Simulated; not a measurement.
WP4Si2:
```xyz
7
Lattice="3.4563 0.0000 0.0000 -1.7282 2.9933 0.0000 0.0000 0.0000 45.0000" Properties=species:S:1:pos:R:3 pbc="T T F"
P      0.0000     1.9955    17.8616
Si     1.7282     0.9978    18.8641
P      1.7282     0.9978    21.0886
W      0.0000     0.0000    22.5000
P      1.7282     0.9978    23.9114
Si     1.7282     0.9978    26.1359
P      0.0000     1.9955    27.1384
```
The layer is periodic in x and y and isolated along z.

Relaxed with r²SCAN+D4. Special points in fractions of this cell's reciprocal vectors: Γ (0.000, 0.000, 0.000); M (0.500, 0.000, 0.000); K (0.333, 0.333, 0.000).

List the band energies nearest the valence-band maximum at these points for DFT-r²SCAN+D4 with spin–orbit coupling with PAW potentials.

In eV from the valence-band maximum; about four levels below and three above (degenerate sets whole), none deeper than 8.9 eV; points with the same levels are listed once.

```csv
k,below,above
Γ,-1.55 -1.55 -0.64 -0.64,2.37 2.37 2.41 2.41
M,-1.61 -1.61 -1.41 -1.41,1.08 1.08 1.15 1.15
K,-2.37 -2.36 -0.46 0.00,0.34 0.34 1.39
```

Space group P-6m2 (MA2Z4 (prismatic core, outer Z over the empty site)-type). The layer was typed in or built on a layer type; whether it exists free-standing was not checked. The r²SCAN+D4 relaxation kept the symmetry of its start; whether a distortion lowers the energy is not shown. The run is not spin-polarised.

Potentials: the later of the program's two PAW sets.
